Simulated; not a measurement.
A comparison from first-principles data. A thin piezoelectric film on a fast substrate raises the frequency that a given finger pitch reaches and keeps the wave at the surface.

4H-SiC serves as the reference. Isotropic (polycrystal) averages. Wavelength 0.8 μm (twice a pitch of 0.4 μm); target 3.5 GHz. All rows have a gap at this level.

Computed with a plane-wave PAW program. v_l, v_t: PBE, elastic tensor, Hill average; density: PBE, relaxed cell.

Spin–orbit coupling is left out unless named.

Model: ν = (v_l² − 2v_t²)/(2(v_l² − v_t²)); v_R ≈ v_t (0.87 + 1.12ν)/(1 + ν); f = v_R/wavelength; pitch = v_R/2f.

```
crystal            v_l (km/s)  v_t (km/s)  density (g/cm³)  Poisson ratio  Rayleigh speed (km/s)  frequency (GHz)  pitch for the target (nm)
-----------------  ----------  ----------  ---------------  -------------  ---------------------  ---------------  -------------------------
SnO2 (rutile)            6.54        3.56             6.63              ?                      ?                ?                          ?
MgH2 (rutile)            8.17        4.88             1.42          0.223                  4.468             5.59                        638
4H-SiC, reference       12.05        7.64             3.17          0.164                  6.916             8.65                        988
MgF2 (rutile)            7.20        4.03             3.03              ?                      ?                ?                          ?
```

Problem. What belongs in the gaps?

Solution. 
- MgF2: ν = (7.20² − 2 × 4.03²)/(2 × (7.20² − 4.03²)) = 0.272; v_R = 4.03 × (0.87 + 1.12 × 0.272)/(1 + 0.272) = 3.722 km/s; f = 3.722/0.8 = 4.65 GHz; pitch for the target: 500 × 3.722/3.5 = 532 nm.
- SnO2: ν = (6.54² − 2 × 3.56²)/(2 × (6.54² − 3.56²)) = 0.289; v_R = 3.56 × (0.87 + 1.12 × 0.289)/(1 + 0.289) = 3.297 km/s; f = 3.297/0.8 = 4.12 GHz; pitch for the target: 500 × 3.297/3.5 = 471 nm.

By Rayleigh speed (highest first): 4H-SiC (6.916 ± 0.35), MgH2 (4.468 ± 0.23), MgF2 (3.722 ± 0.20), SnO2 (3.297 ± 0.18). The ± follows from allowances picked for this note (v_l 5 %, v_t 5 %, 3 % for the model), carried to first order and added in quadrature; ≈ joins neighbours closer than their two ± added in quadrature. On this figure 0 of 3 candidates do clearly better than the reference.

Single-crystal speeds depend on cut and direction, and the film changes the speed. Where several phases of a formula are at hand, those over 0.1 eV/atom above the lowest were not drawn (by r²SCAN where it compared them, else by the largest value; a layered or molecular lowest phase counts only with a dispersion term); other phases could lie lower still. The rows are a sample of crystals with v_t over 3 km/s, picked without regard to agreement with measurement. Limits of the draw: gap over 0.3 eV, v_l over 1.45 v_t, v_t over 3 km/s; for moduli and speeds, an anisotropy index under 2.5, no layered crystals; no unfamiliar magnets, and cubic perovskites only if shown or known to be stable. As a rule kept out of such tables: 4f compounds, open-shell compounds run without a Hubbard term, cells found unstable in the tests at hand, cells close to a higher symmetry, and runs set to a pressure or over 12 % in volume from the crystal's fullest run.
